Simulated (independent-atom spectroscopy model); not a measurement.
Calculated thin-foil intensities (RBEB ionisation, xraylib yields and rates) for an ideal detector. Only a fixed set of main lines is modelled (Kα, Kβ; from Sc Lℓ, Lη, Lα, Lβ1-4,6,15, Lγ1-3; from Gd Mα and Mβ, which are rough), and Siegbahn partners within 80 eV are merged at their weighted mean. Lines under 0.5 % are left out. Conditions: 100 keV beam, spectrum up to 10 keV.

Q: Every element of the compound shows at least one peak. Which elements are present, and in what ratio?

| energy (keV) | relative intensity |
| --- | --- |
| 0.525 | 100.0 |
| 2.016 | 2.2 |
| 2.120 | 0.66 |
| 2.293 | 57.6 |
| 2.395 | 20.7 |
| 2.467 | 4.6 |
| 2.518 | 1.9 |
| 2.623 | 0.71 |
| 2.831 | 0.72 |
| 4.633 | 1.9 |
| 5.146 | 0.56 |
| 5.228 | 47.1 |
| 5.722 | 20.5 |
| 5.723 | 3.1 |
| 5.829 | 4.6 |
| 6.090 | 7.8 |
| 6.604 | 3.5 |
| 6.894 | 1.8 |

In this model the signal per atom, relative to the largest, is 0.496 for the peak at 0.525, 1.00 for the peak at 2.293, 0.818 for the peak at 5.228.

A: Nd₂Mo₂O₇. Assignments: 0.525 O Kα1,2, 2.016 Mo Lℓ, 2.120 Mo Lη, 2.293 Mo Lα1,2, 2.395 Mo Lβ1, 2.467 Mo Lβ3,4, 2.518 Mo Lβ2,15, 2.623 Mo Lγ1, 2.831 Mo Lγ2,3, 4.633 Nd Lℓ, 5.146 Nd Lη, 5.228 Nd Lα1,2, 5.722 Nd Lβ1, 5.723 Nd Lβ4, 5.829 Nd Lβ3, 6.090 Nd Lβ2,15, 6.604 Nd Lγ1, 6.894 Nd Lγ2,3. Intensity over signal per atom gives O 100.0/0.496 ≈ 200, Mo 57.6/1.00 ≈ 58, Nd 47.1/0.818 ≈ 58, in the ratio 7 : 2 : 2.
